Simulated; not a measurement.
AuBr:
```xyz
8
Lattice="-3.5799 3.5799 4.5990 3.5799 -3.5799 4.5990 3.5799 3.5799 -4.5990" Properties=species:S:1:pos:R:3 pbc="T T T"
Au     0.0000     5.3698     1.1498
Au     1.7899     3.5799     3.4493
Au     0.0000     1.7899     1.1498
Au    -1.7899     3.5799     3.4493
Br     0.0000     0.0000     2.7859
Br     3.5799     0.0000     0.4864
Br     3.5799     0.0000     4.1126
Br     0.0000     0.0000     6.4121
```

Relaxed with r²SCAN. Special points in fractions of this cell's reciprocal vectors: Γ (0.000, 0.000, 0.000); X (0.000, 0.000, 0.500); P (0.250, 0.250, 0.250); N (0.000, 0.500, 0.000); M (0.500, 0.500, -0.500); S (0.401, 0.599, -0.401); S0 (-0.401, 0.401, 0.401); R (-0.303, 0.303, 0.500); G (0.500, 0.500, -0.303).

List the band energies nearest the valence-band maximum at these points for r²SCAN (plane waves, PAW).

In eV from the valence-band maximum; about four levels below and three above (degenerate sets whole), none deeper than 8.9 eV; points with the same levels are listed once.

```json
[
 {"k": "Γ", "below": "-1.08 -1.08 -0.55 -0.55 0.00", "above": "2.37 2.42 3.67"},
 {"k": "X", "below": "-1.24 -1.24 -0.44 -0.44", "above": "3.21 3.21 3.29 3.29"},
 {"k": "P", "below": "-1.20 -1.20 -0.59 -0.59", "above": "3.08 3.08 3.63 3.63"},
 {"k": "N", "below": "-1.01 -0.73 -0.69 -0.32", "above": "3.03 3.52 3.99"},
 {"k": "M", "below": "-1.07 -1.07 -0.23 -0.23", "above": "2.80 2.80 4.03 4.03"},
 {"k": "S", "below": "-1.03 -0.87 -0.34 -0.32", "above": "2.87 2.91 3.78"},
 {"k": "R", "below": "-0.83 -0.83 -0.43 -0.43", "above": "2.96 2.96 3.77 3.77"}
]
```

Space group I4_1/amd. The workflow started from an entry of the Crystallography Open Database (COD), which files this formula under 2 space groups. Whether it is the stable phase at ambient conditions was not checked. The r²SCAN relaxation kept the symmetry of its start; its stability against distortions is not shown here. Spin–orbit coupling is left out wherever it is not named.

Potentials: the later of the program's two PAW sets.
